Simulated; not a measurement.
Stress against strain in TaGa3

```xyz
4
Lattice="-1.8980 1.8980 4.3520 1.8980 -1.8980 4.3520 1.8980 1.8980 -4.3520" Properties=species:S:1:pos:R:3 pbc="T T T"
Ta    0.0000    0.0000    0.0000
Ga    0.0000    1.8980    2.1760
Ga    1.8980    0.0000    2.1760
Ga    0.0000    0.0000    4.3520
```

Atoms are numbered in the order listed.

The cell is COD entry 1522718, as deposited and not checked against the literature; nothing was relaxed.

No spin–orbit coupling, which matters for the heavy atoms here.

All numbers below come from an electronic-structure code, DFT, PBEsol, all-electron LAPW, scalar-relativistic.

Sampling and basis: a Γ-centred 14×14×14 k mesh, Fermi–Dirac smearing of 0.05 eV, basis error target 1 meV/atom, no spin polarisation.

The strain is applied along the Cartesian axes of the cell as listed (the other components stay zero). Fractional coordinates are held (clamped ions).

σ is the change of stress from the unstrained cell, whose pressure is -2.42 GPa (positive in compression); in σ tension is positive, so slopes are stress–strain coefficients at that pressure. In a metal the k mesh adds noise.

Only quantities that a quadratic follows smoothly over the whole series are listed; rougher ones are left out.

| εxx = εyy | σzz (GPa) | σxx (GPa) |
| --- | --- | --- |
| -0.0200 | -2.56 | -7.70 |
| 0.0000 | 0.00 | 0.00 |
| 0.0100 | 1.15 | 3.16 |
| 0.0200 | 2.22 | 5.94 |

Question: Fit the series and read off the stiffness at zero strain.

Answer: Least-squares fits y = p0 + p1 x + p2 x² to the rows give σzz (GPa): p1 = 119, p2 = -420; σxx (GPa): p1 = 341, p2 = -2200. So C13 + C23 = 119 GPa and C11 + C12 = 341 GPa, for these axes.

Question: One run, at εxx = εyy = -0.0100, is withheld. Predict its row.

Answer: The fits give -1.24, -3.64; the run gave -1.24, -3.59.

Timing: 5 timed runs behind this (inputs of 4 atoms) took 2.4 to 6.8 min of wall time each (median 2.5 min), on one thread of Arm Neoverse V2 or Intel Xeon 6975P-C (Granite Rapids). Launch command: `dft run input.yaml --threads 1 --pin off --max-ram 4096MiB --backend cpu --events-out ev --progress --plain --runs-dir out`. The hosts were shared with other jobs. The program was a development build.
